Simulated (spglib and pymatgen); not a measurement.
## WSe2: a form to analyse

A powder of WSe₂ is trigonal.

Simulated powder pattern, Co Kα, λ = 1.79026 Å (kinematic, ideal powder, no thermal factors, no anomalous dispersion; the 18 strongest lines at most, above 1 %, up to 2θ = 90°):

```json
[
 {"2θ (°)": "4.26", "I/Imax (%)": "100"},
 {"2θ (°)": "8.53", "I/Imax (%)": "2.0"},
 {"2θ (°)": "12.81", "I/Imax (%)": "9.6"},
 {"2θ (°)": "17.11", "I/Imax (%)": "2.5"},
 {"2θ (°)": "36.30", "I/Imax (%)": "1.9"},
 {"2θ (°)": "36.57", "I/Imax (%)": "1.4"},
 {"2θ (°)": "38.65", "I/Imax (%)": "1.4"},
 {"2θ (°)": "40.39", "I/Imax (%)": "1.0"},
 {"2θ (°)": "42.55", "I/Imax (%)": "4.3"},
 {"2θ (°)": "45.06", "I/Imax (%)": "3.6"},
 {"2θ (°)": "51.03", "I/Imax (%)": "2.3"},
 {"2θ (°)": "54.42", "I/Imax (%)": "2.7"},
 {"2θ (°)": "65.31", "I/Imax (%)": "1.4"},
 {"2θ (°)": "65.49", "I/Imax (%)": "1.0"}
]
```

**Question.** What lattice and cell parameters give these lines?

**Answer.** Centring P, a = 3.318 Å, b = 3.318 Å, c = 24.069 Å, α = 90.00°, β = 90.00°, γ = 120.00°. Lines: 4.26° (0001), 8.53° (0002), 12.81° (0003), 17.11° (0004), 36.30° (1 0 -1 0), 36.57° (0 1 -1 1)+(1 0 -1 1), 38.65° (1 0 -1 3)+(0 1 -1 3), 40.39° (0 1 -1 4), 42.55° (0 1 -1 5)+(1 0 -1 5), 45.06° (1 0 -1 6)+(0 1 -1 6), 51.03° (0 1 -1 8)+(1 0 -1 8), 54.42° (1 0 -1 9)+(0 1 -1 9), 65.31° (1 1 -2 0), 65.49° (1 1 -2 1). The structure behind the pattern has space group P-3m1 (No. 164); the lines alone need not fix it.

The structure is the DFT-relaxed one (GGA, GGA+U or r2SCAN) of Materials Project entry mp-1023933. Analysis: spglib and pymatgen, 0.01 Å.
